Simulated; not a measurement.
# PaPdSi (BaPtSb-type structure)

Level of theory: DFT, PBEsol, scalar-relativistic, collinear spin; plane waves to 420 eV with PAW datasets, 8×8×8 k-mesh, Gaussian smearing of 0.05 eV; PAW files: the program's generated set soft_2.

```
Pa Pd Si
1.0
     4.21264    0.00000    0.00000
    -2.10632    3.64825    0.00000
     0.00000    0.00000    3.67544
Pa Pd Si
1 1 1
Direct
  0.00000 0.00000 0.00000
  0.66667 0.33333 0.50000
  0.33333 0.66667 0.50000
```

This is a trial structure made by placing the elements on a prototype's sites, so it needn't be the stable form.

Magnetic state: non-magnetic, site spin moments none.

The run above is the reference. The same cell was run again with other input settings; several of them aren't fit for production, so the rows show the settings' effect and aren't properties of the material.

| keys changed | outcome | ΔE (meV/atom) | P (GPa) | gap on the mesh (eV) | cell moment (μB) | largest force component (eV/Å) | SCF iterations | rough core-seconds | new warnings |
| --- | --- | --- | --- | --- | --- | --- | --- | --- | --- |
| none (reference) | converged | 0.0 | 0.0 | metal | 0.00 | 0.000 | – | – | – |
| scf.convergence.dr2_threshold: 1e-06 | converged | 0.0 | 0.0 | metal | 0.00 | 0.000 | 12 | 40 | force scf threshold loose; stress scf threshold loose |
| scf.eigensolver.kind: "davidson"; basis.precision: "f64" | converged | 0.0 | 0.0 | metal | 0.00 | 0.000 | 13 | 40 | – |

ΔE is the energy with the smearing extrapolated to zero. It is left out where the change alters the Hamiltonian or the spin treatment. The varied runs start from atomic densities (corrected by the program's trained start where that serves), with the default search for lower states unless a row changes it.

Task: What happens with these changes: kpoints.mp_grid.grid: [8, 8, 8] → [3, 3, 3]; basis.ecutwfc: 420 → "250 eV"?

Result: outcome converged, ΔE (meV/atom) 786.7, P (GPa) -0.6, gap on the mesh (eV) metal, cell moment (μB) 0.78, largest force component (eV/Å) 0.000, SCF iterations 12, rough core-seconds 4, new warnings cutoff below recommended.

2 further runs (cut off, refused for memory, with changed atoms or starts, or in doubt) are left out.

Of the reference: These numbers lack spin–orbit coupling. The run wasn't fully tested for a lower electronic state. The starting moments died out; a magnetic state reached from other starts isn't excluded.

Hardware for the timed runs behind this: 4 threads of Arm Neoverse V1. The hosts were shared, and the program was a development build.
